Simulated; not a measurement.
In r²SCAN in a plane-wave PAW code, MgTiNO in the tetragonal phase (P4/nmm; Ti on 2c, N on 2c, Mg on 2c, O on 2c) relaxes to a = 2.963 Å, c = 8.638 Å. Ti has 6 nearest neighbours from 2.10 Å (octahedral); N has 6 nearest neighbours from 2.10 Å (octahedral); Mg has 6 nearest neighbours from 2.09 Å (octahedral); O has 6 nearest neighbours from 2.09 Å (octahedral). Against the elements it lies at -2.37 eV/atom, with no fitted shifts.

Electronic character: metallic (no gap). The magnetic state found is non-magnetic (starting moments vanished).

The bulk modulus is 211 GPa. Bader charges are Ti +1.83, N -1.88, Mg +1.74, O -1.69 e.

The start of the workflow was typed in or built on a structure type; neither database checked (COD, Materials Project) lists it. Its standing as an ambient phase is unchecked. Symmetry was held in the r²SCAN relaxation; its stability against distortions is not shown here. The workflow began spin-polarised and lost its moments. The compound may be a true metal, but semilocal functionals without U, or a wrong spin order, can also close a gap. The references are the lowest solids computed at this level, not always the standard phases (solids in place of the gases).

Potentials: the earlier of the program's two PAW sets. The files were generated under PBE; for other functionals the program regenerates the frozen cores, and for LDA and PBEsol the local potential too.
